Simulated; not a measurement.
An input:

Input:
```yaml
crystal:
  lattice:
    - [0.0, 2.3134530315, -5.8146688694]
    - [0.0, 2.3134530315, 5.8146688694]
    - [4.1709750653, 0.0, 0.0]
  atoms:
    - { symbol: La, position: [0.3599429806, 0.6400570194, 0.0] }
    - { symbol: La, position: [0.6436918387, 0.3563081613, 0.5] }
    - { symbol: Al, position: [0.0667925525, 0.9332074475, 0.0] }
    - { symbol: Ge, position: [0.9295726281, 0.0704273719, 0.5] }
kpoints:
  mp_grid: { grid: [10, 10, 10] }
hamiltonian:
  xc: r2scan
  pseudopotentials: { kind: paw }
scf:
  occupations: { method: gaussian, width: 0.05 }
relax:
  f_tol: 0.01
  max_steps: 60
  cell: { stress_tol: 0.008 }
output: { eigenvalues: true }
```

Q: How many symmetry operations and irreducible k-points will the run report?

A: 4 operations, 186 of 1000 k-points.

Q: With a cutoff of 500 eV, how many plane waves at Γ?

A: 2875.

It took around 13 core-minutes (rough) on shared server cores.

Space group Amm2. The workflow started from a Materials Project entry (that database holds measured and hypothetical structures alike); the Crystallography Open Database copy checked does not list it. With Al and Ge taken as one species the cell has the higher symmetry Cmcm, so it may be an ordered model of a mixed-site phase. Its standing as an ambient phase is unchecked. Symmetry was held in the r²SCAN relaxation; its stability against distortions is not shown here. Spin–orbit coupling is left out wherever it is not named.

Potentials: the later of the program's two PAW sets.

The program is a plane-wave DFT code.
